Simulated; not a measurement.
# Relaxation of CaMg3S4

All numbers below come from DFT PBE, scalar-relativistic, plane waves, PAW. (420 eV cutoff, 6×6×6 k-mesh, Gaussian smearing of 0.02 eV, no spin polarisation)

What was changed: 3 of 4 Ca sites taken by Mg, cell and atoms relaxed.

Command:

```bash
dft run input.yaml --threads 1 --pin off --max-ram 2560MiB --backend cpu --events-out ev --progress --plain --runs-dir out
```

Input:

```yaml
crystal:
  lattice:
    - [5.3496105353, 0.0, 0.0]
    - [0.0, -5.3496105353, 0.0]
    - [0.0, 0.0, -5.3496105353]
  atoms:
    - { symbol: Ca, position: [0.0, 1.0, 1.0] }
    - { symbol: Mg, position: [0.5, 0.5, 1.0] }
    - { symbol: Mg, position: [0.5, 1.0, 0.5] }
    - { symbol: Mg, position: [0.0, 0.5, 0.5] }
    - { symbol: S, position: [0.5, 0.0, 0.0] }
    - { symbol: S, position: [0.0, 0.5, 0.0] }
    - { symbol: S, position: [0.0, 0.0, 0.5] }
    - { symbol: S, position: [0.5, 0.5, 0.5] }
basis:
  ecutwfc: 420
kpoints:
  mp_grid: { grid: [6, 6, 6] }
hamiltonian:
  xc: pbe
scf:
  occupations: { method: gaussian, width: 0.02 }
output:
  forces: true
  stress: true
  eigenvalues: true
relax:
  adjacent_minimum: "off"
  f_tol: 0.015
  max_steps: 60
  cell: { stress_tol: 0.15 }
```

F is the free energy. Steps run on the plane waves of an earlier cell, but the last one, and at times one on the way, on a freshly chosen basis, so a repeated geometry can differ a little in energy.

Steps:

```json
{"step": "1", "F − F(1) (eV)": "0.0000", "largest force component (eV/Å)": "0.000", "V (Å³/atom)": "19.137", "P (GPa)": "1.01"}
{"step": "2", "F − F(1) (eV)": "-0.0067", "largest force component (eV/Å)": "0.000", "V (Å³/atom)": "19.462", "P (GPa)": "-0.16"}
{"step": "3", "F − F(1) (eV)": "-0.0069", "largest force component (eV/Å)": "0.000", "V (Å³/atom)": "19.418", "P (GPa)": "0.00"}
{"step": "4", "F − F(1) (eV)": "-0.0070", "largest force component (eV/Å)": "0.000", "V (Å³/atom)": "19.418", "P (GPa)": "0.00"}
```

Relaxed structure:

```xyz
8
Lattice="5.3756 0.0000 0.0000 0.0000 -5.3756 0.0000 0.0000 0.0000 -5.3756" Properties=species:S:1:pos:R:3 pbc="T T T"
Ca    0.0000   -5.3756   -5.3756
Mg    2.6878   -2.6878   -5.3756
Mg    2.6878   -5.3756   -2.6878
Mg    0.0000   -2.6878   -2.6878
S     2.6878    0.0000    0.0000
S     0.0000   -2.6878    0.0000
S     0.0000    0.0000   -2.6878
S     2.6878   -2.6878   -2.6878
```

Symmetry: Pm-3m, No. 221, cubic system. The conventional cell has a = 5.376 Å, b = 5.376 Å, c = 5.376 Å, α = 90.00°, β = 90.00°, γ = 90.00°. Ca (site symmetry m-3m) has 6 S at 2.69 Å as nearest neighbours. Around Mg (site symmetry 4/mmm) lie 6 S at 2.69 Å. S (site symmetry 4/mmm) has 4 Mg at 2.69 Å and 2 Ca at 2.69 Å as nearest neighbours. S (site symmetry m-3m) is surrounded by 6 Mg at 2.69 Å.

The run converged. It took 29 s on 1 thread of AMD EPYC 7R43 64-Core Processor (Zen 3), on a shared host, peak memory 0.48 GiB.